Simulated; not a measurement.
Polymorphs of Si₃N₄, each relaxed with the unnamed program at the LDA level (PAW):

A: Fd-3m
a = b = c = 7.691 Å, α = β = γ = 90.00°

```
atom  site  symmetry       x       y       z
----  ----  --------  ------  ------  ------
Si     16c      .-3m  0.1250  0.1250  0.1250
Si      8b      -43m  0.5000  0.5000  0.5000
N      32e       .3m  0.3676  0.3676  0.3676
```

B: P6_3/m
a = b = 7.574 Å, c = 2.891 Å, α = β = 90.00°, γ = 120.00°

```
atom  site  symmetry       x       y       z
----  ----  --------  ------  ------  ------
Si      6h       m..  0.2325  0.4064  0.2500
N       2c      -6..  0.3333  0.6667  0.2500
N       6h       m..  0.3301  0.0295  0.2500
```

C: I-43d
a = 6.4122 Å, b = 6.4122 Å, c = 6.4122 Å, α = 90.00°, β = 90.00°, γ = 90.00°

```csv
atom,site,symmetry,x,y,z
N,16c,.3.,0.0308,0.0308,0.0308
Si,12b,-4..,0.1250,0.5000,0.2500
```

Question: Put the candidates in order of energy per atom at 0 K, lowest first, for LDA.

Answer: B (+0 meV/atom), A (+69 meV/atom), C (+79 meV/atom)

Question: Give each one's gap.

Answer: A 3.36 eV; B 4.22 eV; C 3.97 eV.

Not the usual ambient phase: A (spinel, a high-pressure form) and C. All cells were relaxed under the symmetry of their starts (and spin orders); stability against distortions was not tested throughout.

Energies hold the estimated change up to a 700 eV cutoff; steps of a few meV lie near the error of the meshes.

Potentials: the later of the program's two PAW sets.
